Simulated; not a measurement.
Fe2OS2:
```
Fe2OS2
1.0
    3.75968     0.00000     0.00000
    0.00000     3.75968     0.00000
    0.00000     0.00000    32.00000
O Fe S
1 2 2
Cartesian
  0.00000   0.00000  16.00000
  1.87984   0.00000  16.00000
  0.00000   1.87984  16.00000
  1.87984   1.87984  17.47621
  1.87984   1.87984  14.52379
```
The run is spin-polarised; directions of the spins, atom by atom: 0 ↑ ↑ 0 0.
The layer is periodic in x and y and isolated along z.

Relaxed with PBE.

### Question
All from plane-wave PAW PBE, unless another level is named. Give the electronic character.

### Answer
metallic.

### Question
Next, the work function?

### Answer
5.44 eV.

Space group P4/mmm (V2Se2O-type). The layer was typed in or built on a layer type; whether it exists free-standing was not checked. The cell was relaxed with PBE under the symmetry of its start; its stability against distortions is not shown here. The final state is ferromagnetic, chosen from 5 collinear starts compared on coarse meshes (ties went to the first, and starts can fall back to one state), not a proven ground state. No Hubbard U is applied. The compound may be a true metal, but semilocal functionals without U, or a wrong spin order, can also close a gap.

Potentials: the later of the program's two PAW sets.
